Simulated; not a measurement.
Ga (Cmcm), relaxed with PBE+D3(BJ) (plane waves, PAW): a = 7.702 Å, b = 4.589 Å, c = 4.569 Å, α = 90.00°, β = 90.00°, γ = 90.00°.

Problem. The same phase is relaxed and computed with PBE in the same code. What is the cell now?

Solution. a = 7.7838 Å, b = 4.6803 Å, c = 4.6602 Å, α = β = γ = 90.00°.

Not the usual ambient phase: Ga, Cmcm (Ga on 8g). All cells were relaxed under the symmetry of their starts (and spin orders); stability against distortions was not tested throughout. Scalar-relativistic: spin–orbit coupling is off unless named, which matters more the heavier the elements.

Potentials: the later of the program's two PAW sets.

The program is a plane-wave DFT code.
